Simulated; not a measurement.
NbIr3:
```
CELL_PARAMETERS angstrom
      3.92132     0.00000     0.00000
      0.00000     3.92132     0.00000
      0.00000     0.00000     3.92132
ATOMIC_POSITIONS crystal
  Nb 0.00000 0.00000 0.00000
  Ir 0.00000 0.50000 0.50000
  Ir 0.50000 0.00000 0.50000
  Ir 0.50000 0.50000 0.00000
```

Relaxed with PBE. Special points in fractions of this cell's reciprocal vectors: Γ (0.000, 0.000, 0.000); X (0.000, 0.500, 0.000); M (0.500, 0.500, 0.000); R (0.500, 0.500, 0.500).

Task: List the band energies nearest the Fermi level at these points for the unnamed program at the PBE level (PAW).

Result: In eV from the Fermi level; about four levels below and three above (degenerate sets whole), none deeper than 8.9 eV; points with the same levels are listed once.

```csv
k,below,above
Γ,-2.87 -2.87 -2.87 -0.45 -0.45,0.97 1.58 1.58 1.58
X,-1.56 -1.48 -1.48 0.00,0.25 0.25 1.07
M,-1.98 -1.98 -1.15 -1.02,0.84 0.90 0.90
R,-2.91 -2.91 -2.91 -2.44 -2.44 -0.44,0.28 0.28 0.28
```

Space group Pm-3m (Cu3Au type). The workflow started from an entry of the Crystallography Open Database (COD). Its standing as an ambient phase is unchecked. The PBE relaxation kept the symmetry of its start; whether a distortion lowers the energy is not shown. No spin polarisation was allowed. Spin–orbit coupling is left out wherever it is not named.

Potentials: the later of the program's two PAW sets.
